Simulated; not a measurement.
## Tl₃S: what changed settings do

The reference input for the program (plane-wave DFT with PAW):

```yaml
crystal:
  lattice:
    - [-2.35097, 2.35097, 5.142801]
    - [2.35097, -2.35097, 5.142801]
    - [2.35097, 2.35097, -5.142801]
  atoms:
    - { symbol: Tl, position: [0.75, 0.25, 0.5] }
    - { symbol: Tl, position: [0.25, 0.75, 0.5] }
    - { symbol: Tl, position: [0.5, 0.5, 0.0] }
    - { symbol: S, position: [0.0, 0.0, 0.0] }
basis:
  ecutwfc: 420
kpoints:
  mp_grid: { grid: [4, 4, 4] }
hamiltonian:
  xc: pbe
scf:
  occupations: { method: gaussian, width: 0.1 }
output:
  forces: true
  stress: true
  eigenvalues: true
```

Command:

```bash
dft run input.yaml --threads 1 --pin off --max-ram 2048MiB --backend cpu --events-out ev --progress --plain --runs-dir out
```

The run converges in 6 SCF iterations on 13 irreducible k-points: pressure 0.08 GPa, no gap. It ran for 4.3 s on 1 thread of Arm Neoverse N1, on a shared host, peak memory 0.41 GiB.

Settings here are deliberately varied, not converged. Each trial's input is given as a difference from the reference's; energies are extrapolated to zero smearing where there is one, and pressure is positive in compression.

Trial 1 (volume scaled):

```diff
 crystal:
   lattice:
-    - [-2.35097, 2.35097, 5.142801]
-    - [2.35097, -2.35097, 5.142801]
-    - [2.35097, 2.35097, -5.142801]
+    - [-2.347045168, 2.347045168, 5.1342153396]
+    - [2.347045168, -2.347045168, 5.1342153396]
+    - [2.347045168, 2.347045168, -5.1342153396]
```

The run converges in 6 SCF iterations on 13 irreducible k-points: energy 0.13 meV per atom above the reference, pressure 0.24 GPa, no gap. It took 4.2 s.

Trial 2:

```diff
-basis:
-  ecutwfc: 420
+basis: {}
 kpoints:
+  band_path: { path: [[0, 0, 0], [0.5, 0, 0], [0.5, 0.5, 0.5]], npoints: 8 }
 scf:
-  occupations: { method: gaussian, width: 0.1 }
+  occupations: { method: cold, width: "0.005 Ry" }
+magnetization:
+  spin_polarized: true
+  initial_magnetization: 0.0
```

The run converges in 7 SCF iterations on 13 irreducible k-points: energy 0.86 meV per atom above the reference, pressure 0.07 GPa, no gap, cell moment 0.00 μB. It took 7.2 s. It warns that no starting moments were given; that the state wasn't tested for a lower one.

Trial 3:

```diff
 kpoints:
-  mp_grid: { grid: [4, 4, 4] }
+  mp_grid: { kspacing: 1.0 }
 hamiltonian:
+  dispersion: d3bj
 scf:
+  n_extra_bands: 20
```

The run converges in 8 SCF iterations on 4 irreducible k-points: pressure 0.83 GPa, no gap. It took 2.6 s.

Trial 4:

```diff
 scf:
-  occupations: { method: gaussian, width: 0.1 }
+  occupations: { method: methfessel_paxton, width: 0.35 }
```

The run converges in 6 SCF iterations on 13 irreducible k-points: energy 0.21 meV per atom above the reference, pressure 0.14 GPa, no gap. It took 4.3 s.

Trial 5:

```diff
 scf:
-  occupations: { method: gaussian, width: 0.1 }
+  occupations: { method: tetrahedron }
+accuracy: low
```

The run converges in 7 SCF iterations on 13 irreducible k-points: energy 18.5 meV per atom below the reference, pressure 0.09 GPa, no gap. It took 4.5 s. It warns that the printed bands weren't solved further after the SCF; that forces and stress under tetrahedra may miss the energy's slope.

Trial 6:

```diff
 basis:
-  ecutwfc: 420
+  ecutwfc: "16 Ha"
 hamiltonian:
-  xc: pbe
+  xc: r2scan
 scf:
+  max_iter: 80
+  convergence: { dr2_threshold: "1e-9 eV" }
```

The run converges in 8 SCF iterations on 13 irreducible k-points: pressure -0.93 GPa, no gap. It took 15 s. It warns that the cutoff lies under the recommended one, 500 eV for these potentials; that the SCF threshold is loose for the stress.